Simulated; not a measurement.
With plane-wave PAW PBE, H in the hexagonal phase (P6_3/mmc; H on 4f) relaxes to a = 3.883 Å, c = 5.105 Å.

It is gapped at this level: 9.32 eV (direct). The valence maximum lies at Γ and the conduction minimum at Γ.

The PBE relaxation kept the symmetry of its start. The substance is a gas or liquid at ambient conditions; this is its low-temperature solid. A crystal of weakly bound units computed without a dispersion correction: the cell and the soft elastic constants depend strongly on that.

Potentials: the later of the program's two PAW sets.
